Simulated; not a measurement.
A starting guess for InGaSbAs:

```yaml
crystal:
  lattice:
    - [4.29709, 0.00000, 0.00000]
    - [0.00000, 4.29709, 0.00000]
    - [0.00000, 0.00000, 6.07700]
  atoms:
    - { symbol: In, position: [0.00000, 0.00000, 0.00000] }
    - { symbol: As, position: [0.50000, 0.00000, 0.24852] }
    - { symbol: Ga, position: [0.50000, 0.50000, 0.49851] }
    - { symbol: Sb, position: [0.00000, 0.50000, 0.75000] }
```

### Question
What pressure and largest force component does PBE (plane waves, PAW) find here?

### Answer
4.5 GPa and 1.57 eV/Å.

### Question
Cell and atoms are relaxed under the start's symmetry. What changes?

### Answer
The volume grows by 6.4 % and the energy changes by -87 meV/atom; space group Pmm2. Structure at the end of this first relaxation, on a coarse k-mesh:
```yaml
crystal:
  lattice:
    - [4.39702, 0.00000, 0.00000]
    - [0.00000, 4.36024, 0.00000]
    - [0.00000, 0.00000, 6.22639]
  atoms:
    - { symbol: In, position: [0.00000, 0.00000, 0.01764] }
    - { symbol: As, position: [0.50000, 0.00000, 0.26584] }
    - { symbol: Ga, position: [0.50000, 0.50000, 0.48379] }
    - { symbol: Sb, position: [0.00000, 0.50000, 0.72976] }
```

The start of the workflow was typed in or built on a structure type; neither database checked (COD, Materials Project) lists it. Its standing as an ambient phase is unchecked. Symmetry was held in the PBE relaxation; whether a distortion lowers the energy is not shown. Spin–orbit coupling is left out wherever it is not named.

Potentials: the earlier of the program's two PAW sets.
